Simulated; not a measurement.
**MnF₂: settings compared**

The input file (plane waves):

```yaml
crystal:
  lattice:
    - [4.917687, 0.001771, 0.023569]
    - [0.001771, 4.851151, 0.093627]
    - [0.01601, 0.063599, 3.383782]
  atoms:
    - { symbol: Mn, position: [0.020713, 0.988515, 0.01072], spin: -4.1 }
    - { symbol: Mn, position: [0.507384, 0.505057, 0.499893], spin: 4.2 }
    - { symbol: F, position: [0.30437, 0.320187, 0.98116] }
    - { symbol: F, position: [0.175825, 0.836884, 0.495614] }
    - { symbol: F, position: [0.713868, 0.684329, 0.967136] }
    - { symbol: F, position: [0.792192, 0.207453, 0.490694] }
kpoints:
  mp_grid: { grid: [4, 4, 5], shift: [0.5, 0.5, 0.5] }
magnetization:
  spin_polarized: true
scf:
  occupations: { method: fermi_dirac }
hamiltonian:
  pseudopotentials: { kind: paw }
  xc: r2scan
  hubbard:
    projectors: all-electron-ortho-atomic
    sites: [{ species: Mn, l: d, u_eff: 2.12 }]
basis:
  ecutwfc: 500
output:
  forces: true
  stress: true
  eigenvalues: true
  write_density: true
  write_potential: true
  elf: true
  volumetric_format: npy
```

Run with:

```bash
dft run input.yaml --threads 1 --pin off --max-ram 2560MiB --backend cpu --events-out ev --progress --plain --runs-dir out
```

Origin of the cell: a strained cell with displaced atoms, so it need not be a known compound.

The smearing width isn't typed, so it takes its default of 0.1 eV.

Output of this run (shortened):

```
Mn: projections on atomic orbitals take those of the free atom [Ne] 3s2 3p6 3d5 4s2, of charge +0.00 (hamiltonian.pseudopotentials.projection_atoms); the dataset's partial waves leave at most […]
F: projections on atomic orbitals take those of the free atom [He] 2s2 2p5, of charge +0.00 (hamiltonian.pseudopotentials.projection_atoms); the dataset's partial waves leave at most 1.6e-8 o […]
Pseudopotentials: kind: paw
Pseudopotential: Mn, paw, valence charge 15, recommended cutoff 500 eV (meta_gga), Mn.paw
Pseudopotential: F, paw, valence charge 7, recommended cutoff 500 eV (meta_gga), F.paw
Functional definition: r2SCAN
  exchange = r2scan_x(k0 = k0, k1 = k1, a1 = a1)
  correlation = r2scan_c
Crystal: 6 atoms, lattice volume = 80.694 Å³
Basis set: ecut = 500 eV, 2029 PW (Γ), exchange–correlation on 144×144×100 points (64 copies of the dense FFT grid, shifted against one another)
Bands: 40, of which v1, the nominal top of the filled ones, is band 29 counted from 1 (28 counted from 0)
[… 11 lines left out …]
Initial density: superposition of atomic densities (chi_scale 0.1, normalization cell, long waves kept (reshape's long-wave potential 0.05 eV rms))
Starting moments: Σ|m| = 8.3 μB on 2 of 6 sites
Functional: x = r2scan, c = r2scan; τ floored in thin density (d = 2e-4 eV/Å³)
SCF iter   1: F=—  HF=-11070.518921 eV  Δρ=3.73e-1  dr2=3.70e2  dr2_τ=1.93e0  dr2_m=1.34e1  M=-0.252 μB ∫|m|=3.885 μB  defer=16
SCF iter   2: F=—  HF=-11048.525732 eV  Δρ=1.13e-1  dr2=9.15e0  dr2_τ=1.47e0  dr2_m=5.16e0  M=0.000 μB ∫|m|=9.710 μB  defer=142  κ⁻¹=1.0e0(r=1)
SCF iter   3: F=—  HF=-11045.708278 eV  Δρ=4.01e-2  dr2=2.91e0  dr2_τ=6.96e-2  dr2_m=1.83e-2  M=0.000 μB ∫|m|=9.741 μB  defer=217  κ⁻¹=1.9e-3(r=2)
SCF iter   4: F=—  HF=-11049.294113 eV  Δρ=1.28e-2  dr2=2.20e-1  dr2_τ=1.63e-2  dr2_m=2.54e-2  M=0.000 μB ∫|m|=9.730 μB  defer=236
SCF iter   5: F=—  HF=-11050.668970 eV  Δρ=9.12e-3  dr2=1.20e-1  dr2_τ=3.66e-3  dr2_m=1.69e-2  M=0.000 μB ∫|m|=9.749 μB  defer=264  κ⁻¹=1.0e0(r=1)
[… 4 lines left out …]
SCF iter  10: F=—  HF=-11051.947580 eV  Δρ=2.14e-4  dr2=5.59e-5  dr2_τ=3.27e-6  dr2_m=1.61e-5  M=0.000 μB ∫|m|=9.779 μB  defer=264  κ⁻¹=4.2e-5(r=6)
SCF iter  11: F=—  HF=-11051.947638 eV  Δρ=7.47e-5  dr2=1.04e-5  dr2_τ=3.87e-7  dr2_m=6.16e-7  M=0.000 μB ∫|m|=9.778 μB  defer=264  κ⁻¹=1.0e-5(r=7)
SCF iter  12: F=—  HF=-11051.947646 eV  Δρ=2.76e-5  dr2=1.16e-6  dr2_τ=5.60e-8  dr2_m=2.94e-7  M=0.000 μB ∫|m|=9.778 μB  defer=264  κ⁻¹=5.2e-6(r=8)
SCF iter  13: F=—  HF=-11051.947648 eV  Δρ=2.11e-5  dr2=4.28e-7  dr2_τ=1.32e-8  dr2_m=1.53e-7  M=0.000 μB ∫|m|=9.778 μB  defer=264  κ⁻¹=4.1e-7(r=8)
SCF iter  14: F=-11051.947649 eV  HF=-11051.947649 eV  Δρ=3.74e-6  dr2=3.40e-8  dr2_τ=1.05e-9  dr2_m=9.04e-10  M=0.000 μB ∫|m|=9.778 μB
SCF 1 converged in 14 iterations: F = -11051.947649 eV  dr2 = 3.40e-8
this state was not tested for a lower state beside it, because the mixer in use, unlike msr1, does not test its closes by its own steps (another_mixer; see scf.mixing.algorithm and scf.lower_state_search)
SCF converged after 14 iterations
Magnetization: 0.0000 μB (29.0000 up, 29.0000 down)
Absolute magnetization: 9.7803 μB (∫|ρ↑−ρ↓|, with the PAW one-centre terms)
Spin contamination: 4.9877 ħ² per cell (⟨S²⟩ above its minimum at these occupations)
Per-site moments (μB) at R_I (Å): [(-4.065488, 0.798514), (4.158057, 0.829841), (0.020696, 0.856726), (-0.049204, 0.798514), (0.019844, 0.867741), (0.004572, 0.829841)]
Free energy (F): -11051.947649 eV
Harris-Foulkes:  -11051.947649 eV  (|F-HF|=2.38e-8)
Internal energy: -11051.947649 eV  (E = F + TS)
E sigma→0 (E₀):  -11051.947649 eV
Fermi energy:    7.132661 eV
--- Per-component energies (eV) ---
  E_band       = -909.445384
  E_kinetic    = 1427.881117
  E_local      = -7338.297220  (includes V_loc(G=0)·N_el)
  E_nonlocal   = 810.916259
  E_hartree    = 2930.648268
  E_xc         = -528.310137
  E_vxc        = -775.802106  (∫ρ·V_xc dr)
  E_hubbard    = 0.444261  (on-site DFT+U / exact-exchange correction)
  E_vhub       = -10.095414  (the Hubbard potential's part of the band-sum identity)
  E_paw        = -3455.057562  (= ΣΔE_a)
  E_vpaw       = -941.197878  (= ΣTr[D̂ρ^β])
  E_aug_tail   = 0.004137  (compensation charges beyond the density's cutoff)
  E_vtau       = 55.841704  (kinetic-family band-sum trace: ∫τ·v_τ [+ j·A + Jᵃ·Aᵃ] dr)
  E_ewald      = -4899.485120
[… 7 lines left out …]
  atom   3  F     -0.138565     0.066369     0.326247
  atom   4  F      1.271559    -1.089947     0.674909
  atom   5  F     -0.248347     0.235998     0.347231
  atom   6  F      0.486264    -0.579499    -0.015357
  max |Σ_I F_I| component: 5.53e-5 eV/Å
--- Stress (GPa, compression-positive) ---
       -0.250660      -0.892374       0.625413
       -0.892371      -0.064414      -1.931862
        0.625413      -1.931861       1.041796
  P = ⅓ Tr σ = 0.2422 GPa (2.422 kbar)
Occupation matrices written to <dir>
```

The same input was run again with these changes:

1. `basis.ecutrho_ratio` default → 6
2. `basis.xc_grid` default → 3; `scf.mixing.preconditioner` default → kerker_dos
3. `kpoints.mp_grid.grid` [4, 4, 5] → [1, 1, 1]; `scf.max_iter` default → 100

```tsv
run	end	SCF iterations	P (GPa)	max force component (eV/Å)	gap on mesh (eV)	moment (μB)	ΔE(σ→0) (meV/atom)
base	converged	14	0.24	1.272	4.06	0.00	0
1	converged	14	0.24	1.272	4.06	0.00	0.00
2	converged	14	0.24	1.272	4.06	0.00	-0.01
3	converged	14	-0.18	0.913	6.09	0.00	-176.36
```

Energies are compared only where functional, datasets, charge and starting cell are the same.

Not properties of the system: run 3 (one k-point for a small cell).

Caveats of the base run: one start, so the magnetic state may not be the lowest.


The base run took 100 s of wall time on 1 CPU thread(s) of a shared host, from the program's own first density.
